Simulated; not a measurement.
## H$_{4}$BrN: reading a single point

```
CELL_PARAMETERS angstrom
3.97018 0.00000 0.00000
0.00000 3.97018 0.00000
0.00000 0.00000 3.97018
ATOMIC_POSITIONS crystal
N 0.00000 0.00000 0.00000
Br 0.50000 0.50000 0.50000
H 0.14800 0.14800 0.14800
H 0.14800 0.85200 0.85200
H 0.85200 0.85200 0.14800
H 0.85200 0.14800 0.85200
```

Method: PBE, with U_eff = 4.42 eV on Br p (all-electron-ortho-atomic projectors), no spin polarisation; PAW, plane waves to 420 eV, 7×7×7 Γ-centred mesh, fermi-dirac occupations (width 0.0622 eV), atoms fixed.

(1) Which orbitals make up the band edges?

(2) How is the charge shared?

(3) What is the band gap?

(4) Is the cell too large or too small?

Origin: a database entry at a rescaled volume. 

## Answers

(1) Within 0.7 eV of the edges, the states project mainly on Br p (96 %) below the gap and on H s (54 %) and N s (25 %) above it.

(2) Bader charges in e: H +0.48, Br -0.79, N -1.11. In the mean H gives up most and N takes most.

(3) The gap is 6.06 eV, indirect (the least direct gap found is 6.12 eV).

(4) The pressure is 5.5 GPa (compression positive), so with the atoms held at these fractions the cell would first expand.

The run behind this (6 atoms in its input) took 1.9 min of wall time on one thread (processor not recorded). The program was a development build.
